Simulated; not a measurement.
**CsNbNiO₂F₄: Electric field gradients**

The cell is a computed structure from the Materials Project (it need not be an observed phase), taken as it stands.

```
CELL_PARAMETERS angstrom
5.21321 -5.29400 0.00000
5.21321 5.29400 0.00000
-5.18004 0.00000 5.26092
ATOMIC_POSITIONS crystal
Cs 0.62600 0.37400 0.50000
Cs 0.36390 0.63610 0.00000
Nb 0.48385 0.00059 0.75931
Nb 0.99941 0.51615 0.24069
Ni 0.99892 0.00002 0.74832
Ni 0.99998 0.00108 0.25168
O 0.93474 0.69260 0.13364
O 0.30740 0.06526 0.86636
O 0.70737 0.29263 0.00000
O 0.31587 0.68413 0.50000
F 0.93021 0.67042 0.50210
F 0.92746 0.07254 0.50000
F 0.67374 0.92149 0.99987
F 0.32958 0.06979 0.49790
F 0.07928 0.32136 0.39230
F 0.67864 0.92072 0.60770
F 0.06515 0.93485 0.00000
F 0.07851 0.32626 0.00013
```

Atoms are numbered from 1 in the order listed; like atoms form one site, named after its first atom.

Computed with an electronic-structure code: DFT, PBE, plane waves and PAW, scalar-relativistic, collinear spin, 420 eV cutoff, Γ-centred 4×4×5 k-points, Fermi–Dirac smearing 0.02 eV. Start moments as typed (μB): 2 on each Ni, none on the rest.

Conventions: |V_zz| ≥ |V_yy| ≥ |V_xx|, η = (V_xx − V_yy)/V_zz, C_Q = eQV_zz/h. ν_Q = 3|C_Q|/[2I(2I − 1)].

Cs-133: I = 7/2, Q = -3.430 mb; 93Nb: I = 9/2, Q = -320.0 mb; 61Ni: I = 3/2, Q = 162.0 mb; 17O: I = 5/2, Q = -25.58 mb. Nuclear quadrupole moments: year-2017 set (Pyykkö).

Question: What field gradients does the calculation give at each kind of site?

Answer: 

```
site  atoms (order as listed)                                                      first shell  C_Q (MHz)     η  ν_Q (MHz)
 Cs1                        1                          13 F at 3.12–3.81 Å, 5 O at 3.28–3.79 Å     -0.186  0.01      0.013
 Cs2                        2                          11 F at 3.11–3.90 Å, 7 O at 3.64–3.82 Å     -0.171  0.32      0.012
  Nb                     3, 4                           3 O at 1.80–1.97 Å, 3 F at 2.02–2.16 Å       -108  0.60       4.49
  Ni                     5, 6                                1 O at 1.96 Å, 5 F at 1.98–2.06 Å       20.4  0.07       10.2
  O7                     7, 8  1 Nb at 1.80 Å, 1 Ni at 1.96 Å, angle 143°; also 1 Cs at 3.33 Å       1.73  0.80      0.260
  O9                        9                                       2 Nb at 1.95 Å, angle 159°     -0.683  0.38      0.102
 O10                       10                  2 Nb at 1.97 Å, angle 133°; also 1 Cs at 3.28 Å     -0.799  0.83      0.120
```

F has no stable isotope with a ground-state quadrupole moment in the table, so these sites are left out.

The largest force is 0.6 eV/Å, so the atoms aren't at the calculated equilibrium and relaxing them would move these values. Runs of this kind can end above the lowest electronic state. Without spin–orbit coupling (the program notes it for Cs and Nb) the gradients can shift by some per cent, and by up to a factor of two, as the program warns. With these PAW files V_zz is typically within 2 to 3 % of all-electron values, but misses above 10 % occur on Ni. All moments are parallel here, as the start or the cell imposes; many such compounds order antiparallel, where fields and spin densities carried over to other atoms largely cancel. The magnetic order is the one that the run reached from its start moments, not necessarily the measured one; the program found signs of a lower order.

Hardware: 2 threads of Arm Neoverse V2 (aarch64; 8 cores open to the job, memory cap 5.0 GiB, no GPU), a shared host with a load of 0.5 a core. Wall time 3.6 min, CPU time 7.2 min, peak memory 1.4 GiB.
